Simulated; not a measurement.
Data:

BN:
```
BN
1.0
    4.80591     0.00000     0.00000
    0.00000     2.55988     0.00000
    0.00000     0.00000     4.25026
B N
4 4
Direct
  0.15980   0.25000   0.40807
  0.34020   0.75000   0.90807
  0.84020   0.75000   0.59193
  0.65980   0.25000   0.09193
  0.82089   0.25000   0.39245
  0.67911   0.75000   0.89245
  0.17911   0.75000   0.60755
  0.32089   0.25000   0.10755
```

This is the LDA-relaxed structure. Tensor components refer to the Cartesian frame of this cell.

Problem. All from LDA in a plane-wave PAW code, unless another level is named. Estimate the Born charges (a third of the trace).

Solution. B +1.95, N -1.95 e.

Problem. And the electronic dielectric constant ε∞ (DFPT)?

Solution. 4.46 (xx), 4.28 (yy), 4.15 (zz).

Problem. Give the static dielectric constant ε0 (ions relaxed, cell fixed).

Solution. 8.32 (xx), 6.31 (yy), 5.73 (zz).

Space group Pnma. The start of the workflow was typed in or built on a structure type; the Crystallography Open Database copy checked does not list it. It is not the phase usual at ambient conditions (space group No. 186, 194, 216). The LDA relaxation kept the symmetry of its start; phonons on a q-mesh show no instability.

Potentials: the later of the program's two PAW sets.
